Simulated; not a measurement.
Given:

Starting cell, MgSe (rock salt):

```
CELL_PARAMETERS angstrom
      0.00000     2.75420     2.75420
      2.75420     0.00000     2.75420
      2.75420     2.75420     0.00000
ATOMIC_POSITIONS crystal
  Se 0.00000 0.00000 0.00000
  Mg 0.50000 0.50000 0.50000
```

In each cell atom 1 (Se, nearest neighbour Mg at 2.754 Å; its periodic images, 3.9 Å or more away, move with it) moves by s·(0.000, 0.000, 1.000) (along Cartesian z), the rest being held.

Calculation: PBE (plane waves to 420 eV, PAW, scalar-relativistic). k mesh 8×8×8 (Γ-centred), Fermi-Dirac smearing 0.05 eV. The energy includes the smearing's −TS. MgSe was relaxed with its symmetry unable to fall. ΔE is measured from the undisplaced structure.

The scan covers s from -0.550 to 0.550 Å in 11 points.

Is the energy the same for equal positive and negative displacements?

Even: the same for both signs. With its periodic images moving along, the atom's site symmetry in this cell is m-3m.

What is the energy change at s = 0.550 Å?

628 meV/cell.

What force acts on the atom along the line at s = -0.550 Å?

3.53 eV/Å.

What is the force constant k = d²E/ds² of this move at s = 0?

2.03 eV/Å².

With two atoms in the cell this is the zone-centre optical mode. What wavenumber follows (transverse: no LO-TO term)?

172 cm⁻¹.

(For displaced atoms, the force is minus the slope of the energy, and its curvature is a force constant, which sets phonon frequencies.)
